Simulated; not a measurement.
NiO:
```
CELL_PARAMETERS angstrom
      1.46181     0.84398     4.72580
     -1.46181     0.84398     4.72580
      0.00000    -1.68796     4.72580
ATOMIC_POSITIONS crystal
  Ni 0.00000 0.00000 0.00000
  O  0.75000 0.75000 0.75000
  Ni 0.50000 0.50000 0.50000
  O  0.25000 0.25000 0.25000
```
The run is spin-polarised; directions of the spins, atom by atom: ↑ 0 ↓ 0.

Tensor components refer to the Cartesian frame of this cell.

Q: Give the high-frequency dielectric tensor and the Born effective charge tensors of the independent atoms from DFPT, PBEsol in a plane-wave PAW code.

A: 
ε∞:
```
22.0  0.00  0.00
0.00  22.0  0.00
0.00  0.00  22.7
```
Z* of atom 1 (Ni), rows: field, columns: displacement, in e:
```
2.19  0.00  0.00
0.00  2.19  0.00
0.00  0.00  2.59
```
Z* of atom 2 (O), rows: field, columns: displacement, in e:
```
-2.19   0.00   0.00
 0.00  -2.19   0.00
 0.00   0.00  -2.59
```

Space group R-3m (nearly rock salt). The cell lies within 0.08 Å of space group Fm-3m (rock salt), so the lower symmetry may be a remainder of the relaxation or due to the spin order. The cell was relaxed with PBEsol under the symmetry of its start, as lowered by the spin order. Spin order of the final state: antiferromagnetic, chosen from 3 collinear starts compared on coarse meshes (ties went to the first, and starts can fall back to one state), not a proven ground state. Textbook magnetic order: antiferromagnetic. No Hubbard U is applied.

Potentials: the earlier of the program's two PAW sets. The files were generated under PBE; for other functionals the program regenerates the frozen cores, and for LDA and PBEsol the local potential too.
